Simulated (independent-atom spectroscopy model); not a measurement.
## Ag: electron backscattering and penetration

Material: Ag, density 10.5 g/cm³ (nominal value). Simulated by single-scattering Monte Carlo in a thick homogeneous target (6000 tracks per energy, so values carry statistical noise): Dirac partial-wave elastic cross sections of free atoms and continuous slowing down by the Joy-Luo formula, without straggling or secondary electrons. Tracks are followed down to 3 % of the beam energy or 100 eV, whichever is larger.

Beam tilt 60° from the normal.

```
beam (keV)  backscatter coefficient  mean exit energy / beam energy  depth holding 99 % of tracks (nm)  median deposition depth (nm)  radius holding 90 % of exits (nm)
         2                     0.56                            0.74                                 25                           5.3                                 15
         7                     0.56                            0.79                                150                            39                                 87
        15                     0.57                            0.80                                500                           130                                290
```

Run: 0.45 s of CPU time on 1 thread of Intel(R) Xeon(R) Processor @ 2.60GHz (shared host), peak memory 0.87 GiB.
